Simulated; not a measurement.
Consider the following.

LiTaO3:
```cif
data_Li2O6Ta2
_chemical_formula_sum 'Li2 Ta2 O6'
_space_group_name_H-M_alt 'P 1'
_space_group_IT_number 1
_cell_length_a 5.46605
_cell_length_b 5.46605
_cell_length_c 5.46605
_cell_angle_alpha 56.090
_cell_angle_beta 56.090
_cell_angle_gamma 56.090
loop_
_space_group_symop_operation_xyz
  'x, y, z'
loop_
_atom_site_label
_atom_site_type_symbol
_atom_site_fract_x
_atom_site_fract_y
_atom_site_fract_z
_atom_site_occupancy
Li1 Li 0.70523 0.70523 0.70523 1
Li2 Li 0.20523 0.20523 0.20523 1
Ta1 Ta 0.98836 0.98836 0.98836 1
Ta2 Ta 0.48836 0.48836 0.48836 1
O1 O 0.62304 0.87046 0.26262 1
O2 O 0.87046 0.26262 0.62304 1
O3 O 0.26262 0.62304 0.87046 1
O4 O 0.76262 0.37046 0.12304 1
O5 O 0.37046 0.12304 0.76262 1
O6 O 0.12304 0.76262 0.37046 1
```

This is the PBEsol-relaxed structure.

Q: All from PBEsol (plane waves, PAW), unless another level is named. Give the Bader charges.

A: Li +0.90, Ta +2.90, O -1.26 e.

Q: And the electronic dielectric constant ε∞ (DFPT)?

A: 5.06 (xx = yy), 5.17 (zz).

Q: And the Born charges (a third of the trace)?

A: Li +1.12, Ta +7.29, O -2.80 e.

Q: Give the largest static χ(2) component.

A: 35 pm/V.

Space group R3c. The cell was relaxed with PBEsol under the symmetry of its start. The run is not spin-polarised. Scalar-relativistic: spin–orbit coupling is off unless named, which matters more the heavier the elements.

Potentials: the later of the program's two PAW sets.
